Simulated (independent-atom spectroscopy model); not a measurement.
## X-ray reflectivity of La₂O₃ / SrTiO₃

Simulated: specular X-ray reflectivity by Parratt recursion with Névot-Croce roughness and Henke factors; no beam divergence or background; θ is the grazing angle of incidence, not 2θ. Photon energy 6930.3 eV; layers from the top.

```
 layer  density (g/cm³)  thickness (nm)  roughness of its top (nm)
 La₂O₃             5.87            4.15                       0.49
SrTiO₃             5.12       substrate                       0.23
```

| θ (°) | log₁₀ R |
| --- | --- |
| 0.1 | -0.04 |
| 0.15 | -0.06 |
| 0.2 | -0.09 |
| 0.25 | -0.13 |
| 0.3 | -0.18 |
| 0.35 | -0.32 |
| 0.4 | -0.96 |
| 0.45 | -1.35 |
| 0.5 | -1.60 |
| 0.55 | -1.80 |
| 0.6 | -1.96 |
| 0.65 | -2.10 |
| 0.7 | -2.23 |
| 0.75 | -2.34 |
| 0.8 | -2.46 |
| 0.85 | -2.57 |
| 0.9 | -2.68 |
| 0.95 | -2.79 |
| 1 | -2.90 |
| 1.05 | -3.02 |
| 1.1 | -3.14 |
| 1.15 | -3.26 |
| 1.2 | -3.39 |
| 1.25 | -3.51 |
| 1.3 | -3.64 |
| 1.35 | -3.77 |
| 1.4 | -3.89 |
| 1.45 | -4.01 |
| 1.5 | -4.12 |
| 1.55 | -4.21 |
| 1.6 | -4.28 |
| 1.65 | -4.34 |
| 1.7 | -4.39 |
| 1.75 | -4.43 |
| 1.8 | -4.46 |
| 1.85 | -4.49 |
| 1.9 | -4.52 |
| 1.95 | -4.56 |
| 2 | -4.61 |
| 2.05 | -4.66 |
| 2.1 | -4.71 |
| 2.15 | -4.78 |
| 2.2 | -4.85 |
| 2.25 | -4.94 |
| 2.3 | -5.03 |
| 2.35 | -5.13 |
| 2.4 | -5.25 |
| 2.45 | -5.37 |
| 2.5 | -5.51 |
| 2.55 | -5.66 |

The reflectivity stays below one half from 0.35° on. Away from its ends the grid shows no minima deeper than 0.02 in log₁₀ R, and log₁₀ R is -5.7 at 2.55°.
